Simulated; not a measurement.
Given:

MgO:
```yaml
crystal:
  lattice:
    - [0.00000, 2.12685, 2.12685]
    - [2.12685, 0.00000, 2.12685]
    - [2.12685, 2.12685, 0.00000]
  atoms:
    - { symbol: O, position: [0.00000, 0.00000, 0.00000] }
    - { symbol: Mg, position: [0.50000, 0.50000, 0.50000] }
```

This is the PBE-relaxed structure.

Q: All from PBE in a plane-wave PAW code, unless another level is named. Predict the static dielectric constant ε0 (ions relaxed, cell fixed).

A: 11.2.

Q: And the electronic dielectric constant ε∞ (DFPT)?

A: 3.24.

Q: Predict the Born charges (a third of the trace).

A: O -2.00, Mg +2.00 e.

Q: Next, the Bader charges?

A: O -1.72, Mg +1.72 e.

Space group Fm-3m (rock salt). The PBE relaxation kept the symmetry of its start; phonons on a q-mesh show no instability.

Potentials: the later of the program's two PAW sets.
